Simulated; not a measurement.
Fe (bcc (W type)), relaxed and computed with several functionals (plane waves, PAW). Much of their spread follows the volume that each gives.

```csv
functional,V (Å³/atom),K_Hill (GPa)
PBE+D3(BJ),11.03,?
r²SCAN+D4,11.70,175
PBEsol,10.81,226
PBE,11.35,192
```

### Question
Fit a straight line to ln K against ln V and predict the withheld value.

### Answer
Least squares on the 3 shown rows: ln K = -3.24 × ln V + (13.132), with a scatter of 0 %. For PBE+D3(BJ) this gives 211. The run itself gave 211, within the scatter.

Spin orders computed, not proven ground states: Fe, bcc (W type) with PBE+D3(BJ) ferromagnetic; Fe, bcc (W type) with r²SCAN+D4 ferromagnetic; Fe, bcc (W type) with PBEsol ferromagnetic; Fe, bcc (W type) with PBE ferromagnetic. All cells were relaxed under the symmetry of their starts (and spin orders); stability against distortions was not tested throughout.

Potentials: the earlier of the program's two PAW sets. The files were generated under PBE; for other functionals the program regenerates the frozen cores, and for LDA and PBEsol the local potential too.

The program is a plane-wave DFT code.
